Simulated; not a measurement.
CdTe (zinc blende, space group No. 216) at seven volumes, LDA (plane waves, PAW), scaled uniformly. One row is withheld.

```
V (Å³/atom)  P (GPa)  gap on the k-mesh (eV)
-----------  -------  ----------------------
29.940          5.46                    0.90
30.927             ?                       ?
31.914          1.51                    0.71
32.902          0.00                    0.61
33.889         -1.27                    0.52
34.876         -2.34                    0.44
35.863         -3.24                    0.36
```

### Question
Fit the shown pressures and predict the withheld one.

### Answer
P = (3/2)B₀(x^(7/2) − x^(5/2))[1 + (3/4)(B′ − 4)(x − 1)] with x = (V₀/V)^(2/3). Least squares on the six rows gives V₀ = 32.901 Å³/atom, B₀ = 46.2 GPa, B′ = 4.79. At V = 30.927, x = 1.0421 and P = 3.32 GPa. The run itself gave 3.32 GPa.

### Question
Do the same for the gap.

### Answer
A parabola in y = ln(V/V₀) gives E_g = 0.61 + (-3.0)y + (1)y² eV; at y = -0.0619 that is 0.80 eV. The run gave 0.80 eV.

Space group F-43m (zinc blende). Symmetry was held in the LDA relaxation; of distortions, only those at the zone centre were tested. Spin–orbit coupling is left out wherever it is not named.

Potentials: the later of the program's two PAW sets.
